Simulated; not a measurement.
A distorted cell of CaTiO₃ (cubic perovskite):

```xyz
10
Lattice="7.6828 0.0000 0.0000 3.8414 3.8414 0.0000 0.0000 0.0000 3.8414" Properties=species:S:1:pos:R:3 pbc="T T T"
Ca     0.0000     0.0000     0.0000
Ca     3.8414     0.0000     0.0000
Ti     9.6035     1.9207     1.9207
Ti     5.7621     1.9207     1.9207
O      7.6828     2.4707     1.9207
O      3.8414     1.3707     1.9207
O      9.6035     1.9207     0.0000
O      5.7621     1.9207     0.0000
O      1.3707     0.0000     1.9207
O      6.3121     0.0000     1.9207
```

The numbers are results of PBEsol (plane waves to 420 eV, PAW, scalar-relativistic), not measurements. k mesh 9×9×9 (Γ-centred), Fermi-Dirac smearing 0.05 eV. Stress and pressure are positive under compression. CaTiO3 is run without spin polarisation. CaTiO3 was relaxed with its symmetry unable to fall. The PAW data are the program's earlier set. This is a high-temperature form of CaTiO3.

Question: Predict the force on every atom, in eV/Å.

Answer: 
```json
[
 {"atom": "Ca1", "Fx": "0.000", "Fy": "0.000", "Fz": "0.000"},
 {"atom": "Ca2", "Fx": "0.000", "Fy": "0.000", "Fz": "0.000"},
 {"atom": "Ti3", "Fx": "0.000", "Fy": "0.000", "Fz": "0.000"},
 {"atom": "Ti4", "Fx": "0.000", "Fy": "0.000", "Fz": "0.000"},
 {"atom": "O5", "Fx": "0.000", "Fy": "-0.719", "Fz": "0.000"},
 {"atom": "O6", "Fx": "0.000", "Fy": "0.719", "Fz": "0.000"},
 {"atom": "O7", "Fx": "0.000", "Fy": "0.000", "Fz": "0.000"},
 {"atom": "O8", "Fx": "0.000", "Fy": "0.000", "Fz": "0.000"},
 {"atom": "O9", "Fx": "0.719", "Fy": "0.000", "Fz": "0.000"},
 {"atom": "O10", "Fx": "-0.719", "Fy": "0.000", "Fz": "0.000"}
]
```

Question: Give the stress tensor in GPa and the pressure.

Answer: 
```
  -7.53     0.00     0.00
   0.00    -7.53     0.00
   0.00     0.00     1.77
```
The pressure, a third of the trace, is -4.43 GPa.

(A displaced cell: forces are minus the slopes of the energy, force constants its curvatures, and phonons follow from these.)
